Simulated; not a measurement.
## NdC2: stable or not

The structure comes from a generated guess, relaxed at this level; another structure or a mixture of phases may lie lower.

Computed with DFT PBE, scalar-relativistic, plane waves, PAW. The final run on the 3-atom cell used 420 eV, a Γ-centred 16×16×16 mesh, 0.10 eV smearing and no spin polarisation.

```xyz
3
Lattice="-1.8909 2.3504 2.5295 1.8909 -2.3504 2.5295 1.8909 2.3504 -2.5295" Properties=species:S:1:pos:R:3 pbc="T T T"
Nd    0.0000    0.0000    0.0000
C     0.0000    0.6564    2.5295
C     1.8909    1.6939    0.0000
```

Problem. These tests were run: random kick, then relaxation without symmetry; phonons at Γ. What do they show?

Solution.

```json
{"test": "random kick, then relaxation without symmetry", "result": "returns"}
{"test": "phonons at Γ", "result": "lowest optical mode 278 cm⁻¹"}
```

It fails none of these tests. Other phases of the system weren't compared here, so this isn't yet thermodynamic stability. Phonons away from Γ weren't computed.

The cell is a metal run without spin; a magnetic state may lie lower. The 4f shell of Nd is treated without a Hubbard U, which places its levels poorly. The kick test ran on a coarse mesh. The run for the phonons used a 16×16×16 k mesh and Fermi–Dirac smearing of 0.15 eV.

Wall times, where recorded: PBE single point (3 atoms), 3.5 s; PBE cell relaxation (2 runs, 3 atoms), 19 s to 2.5 min each; PBE phonon run, 7.6 min. They ran on one thread of Arm Neoverse V2. This isn't a like-for-like benchmark. The hosts were shared with other jobs. The program was a development build.
